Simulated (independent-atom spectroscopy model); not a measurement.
Simulated survey. Each area is atoms × Dirac-Hartree-Slater cross section × dipole angular factor (unpolarised light) × TPP-2M mean free path, with flat transmission and tabulated elemental binding energies, so there are no chemical shifts. The TPP-2M gap parameter is set to 0, which shortens the paths if the solid is an insulator. Listed are full shells bound by more than 14 eV, with kinetic energy above 150 eV and area above 1 % of the strongest (a doublet is listed only if both partners pass the cuts on binding and kinetic energy, and then whole if its stronger partner passes 1 %); Auger lines and the 2s levels of N, O and F are left out, and shallow levels are bands in real solids. Conditions: photon energy 1486.7 eV, 90° between source and analyser; density 9.076 g/cm³.

Question: Every element of the compound shows at least one peak. Which elements are present, and in what ratio?

| binding energy (eV) | relative intensity |
| --- | --- |
| 24.1 | 5.5 |
| 30.3 | 2.6 |
| 32.1 | 16.0 |
| 33.3 | 11.2 |
| 52.0 | 3.0 |
| 75.1 | 14.5 |
| 77.3 | 7.5 |
| 95.6 | 25.9 |
| 122.5 | 9.0 |
| 153.2 | 7.8 |
| 182.4 | 64.7 |
| 191.2 | 44.4 |
| 339.7 | 35.5 |
| 388.7 | 14.9 |
| 480.5 | 12.7 |
| 528.2 | 100.0 |
| 537.5 | 68.7 |
| 766.4 | 53.3 |
| 812.7 | 24.5 |
| 932.7 | 73.0 |
| 940.0 | 16.5 |
| 952.3 | 36.6 |
| 1096.7 | 21.5 |

In this model the signal per atom, relative to the largest, is 0.647 for the peak at 182.4, 1.00 for the peak at 528.2, 0.730 for the peak at 932.7.

Answer: YbCuSb. Assignments: 24.1 Yb 5p3/2, 30.3 Yb 5p1/2, 32.1 Sb 4d5/2, 33.3 Sb 4d3/2, 52.0 Yb 5s, 75.1 Cu 3p3/2, 77.3 Cu 3p1/2, 95.6 Sb 4p, 122.5 Cu 3s, 153.2 Sb 4s, 182.4 Yb 4d5/2, 191.2 Yb 4d3/2, 339.7 Yb 4p3/2, 388.7 Yb 4p1/2, 480.5 Yb 4s, 528.2 Sb 3d5/2, 537.5 Sb 3d3/2, 766.4 Sb 3p3/2, 812.7 Sb 3p1/2, 932.7 Cu 2p3/2, 940.0 Sb 3s, 952.3 Cu 2p1/2, 1096.7 Cu 2s. Intensity over signal per atom gives Yb 64.7/0.647 ≈ 100, Sb 100.0/1.00 ≈ 100, Cu 73.0/0.730 ≈ 100, in the ratio 1 : 1 : 1.
